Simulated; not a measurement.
### Question
Free-standing sheets of ISi, capped honeycomb (chair)-type layer and CuF2, flat square MX2-type layer are relaxed with r²SCAN+D4 in a plane-wave PAW code. Aligned at the vacuum level, what band offsets and what type of junction result?

### Answer
ISi: VBM -4.84, CBM -3.87 eV; CuF2: VBM -7.16, CBM -5.17 eV. Valence offset 2.32 eV (ISi higher), conduction offset 1.30 eV (CuF2 lower): type III (broken gap).

Natural alignment of Kohn–Sham levels: no interface dipole, strain or quasiparticle shift.

Spin orders computed, not proven ground states: CuF2, flat square MX2-type layer antiferromagnetic. All cells were relaxed under the symmetry of their starts (and spin orders); stability against distortions was not tested throughout. No Hubbard U is applied. Scalar-relativistic: spin–orbit coupling is off unless named, which matters more the heavier the elements. Constructed layers (a layer type filled with these elements): ISi, capped honeycomb (chair)-type layer; CuF2, flat square MX2-type layer.

Potentials: the later of the program's two PAW sets.
